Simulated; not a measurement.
All numbers below come from an electronic-structure code, DFT PBE, scalar-relativistic, plane waves, PAW. Each cell gets a short relaxation within its symmetry: 420 eV, a coarse mesh through Γ, smearing of 0.2 eV, at most 16 steps to 0.08 eV/Å and 0.8 GPa. Magnetic atoms start with parallel moments. Energies are free energies per atom, good to about 0.1 eV/atom between metallic cells, end volumes are rough, and groups of ends are read at 0.1 Å.

Two trial cells of Re₂Cl₃, not yet relaxed:

A.

```xyz
5
Lattice="5.2563 0.0000 0.0000 0.0000 5.2563 0.0000 0.0000 0.0000 5.0363" Properties=species:S:1:pos:R:3 pbc="T T T"
Re    2.6281    2.6281    2.5181
Re    0.0000    0.0000    0.0000
Cl    0.0000    2.6281    2.5181
Cl    2.6281    0.0000    2.5181
Cl    2.6281    2.6281    0.0000
```

B.

```xyz
5
Lattice="4.3260 0.0000 0.0000 0.0000 4.3260 0.0000 0.0000 0.0000 6.3207" Properties=species:S:1:pos:R:3 pbc="T T T"
Re    2.1630    2.1630    0.0000
Re    0.0000    0.0000    0.0000
Cl    0.0000    0.0000    2.1887
Cl    0.0000    0.0000    4.1320
Cl    2.1630    2.1630    3.1604
```

**Question.** Compare their energies before and after the relaxation.

**Answer.** As given, A is lower by 0.24 eV/atom. Relaxed, B is lower by 0.66 eV/atom, so the order turns round. A goes from P4/mmm at 27.8 Å³/atom to Pm-3m at 24.5 Å³/atom and gains 0.06 eV/atom. B goes from P4/mmm at 23.7 Å³/atom to P4/mmm at 24.0 Å³/atom and gains 0.96 eV/atom. The closest pair in A goes from Re–Cl at 2.52 Å to Re–Cl at 2.47 Å. The closest pair in B goes from Cl–Cl at 1.94 Å to Re–Cl at 2.31 Å. At the end: counting Cl atoms around Re (those within 1.25 times the shortest such distance or 1.15 times the sum of covalent radii; the shortest distance is added where it is long for a bond; a slash parts the counts of unlike sites), A has Re 6/12 from 3.5 Å and B has Re 2/8 from 3.4 Å. The lowest end among all the guesses of this search lies 0.21 eV/atom under the better of the two.

No dispersion correction is applied, so the spacing and binding between layers, chains or molecules are poorly described (P4/mmm), and this can change margins and order among such cells. These runs have no spin–orbit coupling, which can matter for Re. Other magnetic orders may lie lower.

Of two of the runs behind this (PBE cell relaxation; inputs of 5 atoms), the shorter took 43 s of wall time and the longer 3.8 min, on one thread of Intel Xeon at 2.5 GHz (Skylake/Cascade Lake). Launch command: `dft run input.yaml --threads 1 --pin off --max-ram 2560MiB --backend cpu --events-out ev --progress --plain --runs-dir out`. The hosts were shared, and the program was a development build.
